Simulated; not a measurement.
### Question
Each is relaxed and computed with DFT-r²SCAN with PAW potentials. Which is the only metal?
(A) FeSb2, Pnnm (Fe on 2a, Sb on 4g)
(B) Ca3SbP, anti-perovskite
(C) FeP2, Pnnm (Fe on 2a, P on 4g)
(D) MgFeC2O6, P-1 (Pearson symbol aP10)

### Answer
A, FeSb2, Pnnm (Fe on 2a, Sb on 4g). FeSb2: metal in the ferromagnetic state computed here (real FeSb2 is a narrow-gap semiconductor without magnetic order); FeP2: gap 0.67 eV (indirect); Ca3SbP: gap 1.04 eV (direct); MgFeC2O6: gap 1.03 eV. Spin orders computed, not proven ground states: FeSb2, Pnnm (Fe on 2a, Sb on 4g) ferromagnetic; MgFeC2O6, P-1 (Pearson symbol aP10) ferromagnetic. Standing as an ambient phase not checked: FeSb2, Pnnm (Fe on 2a, Sb on 4g); FeP2, Pnnm (Fe on 2a, P on 4g); Ca3SbP, anti-perovskite; MgFeC2O6, P-1 (Pearson symbol aP10). Perhaps ordered models of mixed-site phases: MgFeC2O6, P-1 (Pearson symbol aP10). All cells were relaxed under the symmetry of their starts (and spin orders); cubic Ca3SbP has imaginary phonon modes at Γ, so it is unstable against distortion and its gap is that of the undistorted cell. For the others, stability against distortions is not shown. Rows with no word on spin ran without spin polarisation. No Hubbard U is applied. Spin–orbit coupling is left out wherever it is not named.

Potentials: the later of the program's two PAW sets.
